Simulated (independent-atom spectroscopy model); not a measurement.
Simulated: specular X-ray reflectivity by Parratt recursion with Névot-Croce roughness and Henke factors; no beam divergence or background; θ is the grazing angle of incidence, not 2θ. Photon energy 8047.8 eV (λ = 1.5406 Å).

**Question.** A film of NiO lies on GaAs (density 5.32 g/cm³, roughness 0.14 nm). What thickness, density and surface roughness give this curve?

(θ (°), log₁₀ R): (0.100, -0.01), (0.150, -0.01), (0.200, -0.01), (0.250, -0.02), (0.300, -0.06), (0.350, -0.62), (0.400, -1.05), (0.450, -1.47), (0.500, -1.89), (0.550, -2.25), (0.600, -2.50), (0.650, -2.63), (0.700, -2.71), (0.750, -2.82), (0.800, -2.98), (0.850, -3.20), (0.900, -3.47), (0.950, -3.80), (1.000, -4.13), (1.050, -4.29), (1.100, -4.28), (1.150, -4.25), (1.200, -4.28), (1.250, -4.39), (1.300, -4.58), (1.350, -4.87), (1.400, -5.31), (1.450, -6.09), (1.500, -6.84), (1.550, -5.93), (1.600, -5.62), (1.650, -5.52), (1.700, -5.54), (1.750, -5.65), (1.800, -5.85), (1.850, -6.10), (1.900, -6.38), (1.950, -6.52), (2.000, -6.47), (2.050, -6.38)

**Answer.** The curve was made with thickness 9.1 nm, density 5.79 g/cm³ and roughness 0.96 nm. In a fit the fringe spacing fixes the thickness, the fringe contrast, and the critical angle where the film's is the higher one, the density, and the decay at high angle the roughness. Three successive clear minima on this grid, from 1.05° to 1.95°, give λ/(2Δsin θ) ≈ 9.8 nm without a refraction correction.
